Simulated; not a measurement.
This cell of Rb2O (anti-fluorite) is off equilibrium:

```
CELL_PARAMETERS angstrom
     -2.38749     2.38965     3.37794
      2.38749    -2.38965     3.37794
      2.38749     2.38965    -3.37794
ATOMIC_POSITIONS crystal
  Rb 0.25001 0.75001 0.50000
  Rb 0.74999 0.24999 0.50000
  O  0.00000 0.00000 0.00000
```

These are PBEsol (plane waves to 420 eV, PAW, scalar-relativistic) values and carry that method's errors. k mesh 10×10×10 (Γ-centred), Fermi-Dirac smearing 0.05 eV. The energy includes the smearing's −TS. Compression counts positive. Rb2O was relaxed with its symmetry unable to fall. The relaxation of Rb2O began in Pnnm and ended in this group.

Question: What is the stress tensor (GPa)?

Answer: 
```
  -0.75     0.00     0.00
   0.00    -0.75     0.00
   0.00     0.00    -0.75
```
The pressure, a third of the trace, is -0.75 GPa.

Question: It is the relaxed cell scaled evenly to V/V₀ = 1.030, atoms relaxed where free. What is its energy relative to the relaxed cell?

Answer: 1.8 meV/atom.

(Under strain, the slope of the energy per volume gives the stress and its curvature an elastic modulus.)
